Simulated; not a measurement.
Input:

Zn₃N₂:
```xyz
40
Lattice="-4.8579 4.8579 4.8579 4.8579 -4.8579 4.8579 4.8579 4.8579 -4.8579" Properties=species:S:1:pos:R:3 pbc="T T T"
Zn    -0.9898     1.4611     1.2273
Zn     5.8477     3.3967     3.6306
Zn     0.9898     3.3967     1.2273
Zn     3.8681     1.4611     3.6306
Zn     3.8681     3.3967    -1.2273
Zn     0.9898     1.4611     6.0852
Zn     5.8477     1.4611    -1.2273
Zn    -0.9898     3.3967     6.0852
Zn     1.2273    -0.9898     1.4611
Zn     3.6306     5.8477     3.3967
Zn     1.2273     0.9898     3.3967
Zn     3.6306     3.8681     1.4611
Zn    -1.2273     3.8681     3.3967
Zn     6.0852     0.9898     1.4611
Zn    -1.2273     5.8477     1.4611
Zn     6.0852    -0.9898     3.3967
Zn     1.4611     1.2273    -0.9898
Zn     3.3967     3.6306     5.8477
Zn     3.3967     1.2273     0.9898
Zn     1.4611     3.6306     3.8681
Zn     3.3967    -1.2273     3.8681
Zn     1.4611     6.0852     0.9898
Zn     1.4611    -1.2273     5.8477
Zn     3.3967     6.0852    -0.9898
N      0.0000     2.4289     4.6548
N      4.8579     2.4289     0.2030
N      0.0000     7.2868     0.2030
N      4.8579    -2.4289     4.6548
N      4.6548     0.0000     2.4289
N      0.2030     4.8579     2.4289
N      0.2030     0.0000     7.2868
N      4.6548     4.8579    -2.4289
N      2.4289     4.6548     0.0000
N      2.4289     0.2030     4.8579
N      7.2868     0.2030     0.0000
N     -2.4289     4.6548     4.8579
N     -2.4289     2.4289     2.4289
N      2.4289     2.4289     2.4289
N      2.4289     2.4289    -2.4289
N      2.4289    -2.4289     2.4289
```

This is the r²SCAN-relaxed structure.

Problem. All from r²SCAN in a plane-wave PAW code, unless another level is named. Predict the formation energy from the elements (no fitted shifts).

Solution. -0.022 eV/atom.

Problem. Predict the band gap.

Solution. 0.12 eV (direct).

Problem. And the valence-band maximum?

Solution. at Γ.

Space group Ia-3 (anti-bixbyite). The r²SCAN relaxation kept the symmetry of its start. The references are the lowest solids computed at this level, not always the standard phases (solids in place of the gases).

Potentials: the later of the program's two PAW sets.
